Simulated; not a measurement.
AlN:
```xyz
2
Lattice="0.0000 2.1711 2.1711 2.1711 0.0000 2.1711 2.1711 2.1711 0.0000" Properties=species:S:1:pos:R:3 pbc="T T T"
Al     0.0000     0.0000     0.0000
N      1.0855     1.0855     1.0855
```

Cartesian axes are those of the cell as given.

Problem. Give the proper piezoelectric stress tensor with relaxed ions from DFT-LDA with PAW potentials.

Solution. In C/m², rows x, y, z, Voigt columns; mesh uncertainty up to 0.00.
```
0.00  0.00  0.00  0.62  0.00  0.00
0.00  0.00  0.00  0.00  0.62  0.00
0.00  0.00  0.00  0.00  0.00  0.62
```

The elastic tensor of the same run (GPa):

```json
[
 {"": "1", "1": "300", "2": "165", "3": "165", "4": "0.0", "5": "0.0", "6": "0.0"},
 {"": "2", "1": "165", "2": "300", "3": "165", "4": "0.0", "5": "0.0", "6": "0.0"},
 {"": "3", "1": "165", "2": "165", "3": "300", "4": "0.0", "5": "0.0", "6": "0.0"},
 {"": "4", "1": "0.0", "2": "0.0", "3": "0.0", "4": "187", "5": "0.0", "6": "0.0"},
 {"": "5", "1": "0.0", "2": "0.0", "3": "0.0", "4": "0.0", "5": "187", "6": "0.0"},
 {"": "6", "1": "0.0", "2": "0.0", "3": "0.0", "4": "0.0", "5": "0.0", "6": "187"}
]
```

Problem. Convert to strain constants d = e·S.

Solution. In pC/N:
```
0.0  0.0  0.0  3.3  0.0  0.0
0.0  0.0  0.0  0.0  3.3  0.0
0.0  0.0  0.0  0.0  0.0  3.3
```

Space group F-43m (zinc blende). Symmetry was held in the LDA relaxation. Signs of piezoelectric constants follow the polarity of the cell as given.

Potentials: the earlier of the program's two PAW sets. The files were generated under PBE; for other functionals the program regenerates the frozen cores, and for LDA and PBEsol the local potential too.
